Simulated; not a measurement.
# MgCl2O8 — 17O NMR of the central transition

Cell: a COD entry whose atoms were relaxed with PBE, the cell held.

Space group P2_1/c (No. 14); a = 4.8571, b = 8.4172, c = 7.8730 Å, β = 118.77°.

```csv
site,Wyckoff,site symmetry,x,y,z
Mg,2a,-1,0.0000,0.0000,0.0000
Cl,4e,1,0.3088,0.3310,0.2478
O7,4e,1,0.2793,0.1594,0.2135
O11,4e,1,0.0543,0.3810,0.2862
O15,4e,1,0.6095,0.3559,0.4267
O19,4e,1,0.2967,0.4144,0.0870
```

One atom of each set is listed.

Level of theory: DFT, PBE, plane waves and PAW, scalar-relativistic, 420 eV cutoff, Γ-centred 5×3×3 k-points, Fermi–Dirac smearing 0.02 eV.

17O has I = 5/2 and Q = -25.58 mb (Pyykkö 2018); at 16.4 T its Larmor frequency is ν₀ = 94.7 MHz. Only the quadrupole interaction is simulated: positions count from each site's isotropic chemical shift, and J coupling is left out, as are shift anisotropy and dipolar coupling, which fast spinning averages.

Task: What does the 17O spectrum (fast magic-angle spinning) show for each site?

Result: 

```tsv
site	first shell	C_Q (MHz)	η	P_Q (MHz)	δ_QIS (ppm)	breadth (kHz)
O7	1 Cl at 1.46 Å, 1 Mg at 2.07 Å, angle 139°	-12.3	0.08	12.3	-102	21.1
O11	1 Cl at 1.47 Å, 1 Mg at 2.08 Å, angle 139°	-12.3	0.09	12.3	-102	21.2
O15	1 Cl at 1.48 Å, 1 Mg at 2.08 Å, angle 134°	-12.5	0.05	12.5	-104	21.4
O19	1 Cl at 1.42 Å	-11.4	0.03	11.4	-86.3	17.7
```

δ_QIS = −(ν_Q²/30ν₀²)[I(I+1) − 3/4](1 + η²/3) × 10⁶ ppm with ν_Q = 3|C_Q|/[2I(2I−1)]; it falls as 1/B₀² in ppm, and the breadth as 1/B₀ in kHz.

The broadest static pattern spans 54 kHz. The table holds for spinning faster than that; slower spinning leaves sidebands.

At O7, O11 and O15 V_zz points along the shorter of its two bonds, to Cl (within 2°) in each case. At O19 V_zz points along its bond to Cl (within 1°).

Timing: the run behind this (22 atoms in its input) took 2.8 min (wall time) on 2 threads of Arm Neoverse N1, with a peak memory of 0.81 GiB. The command was `dft run input.yaml --threads 2 --pin off --max-ram 5120MiB --backend cpu --events-out ev --progress --plain --runs-dir out`. The host was shared, and the program was a development build.
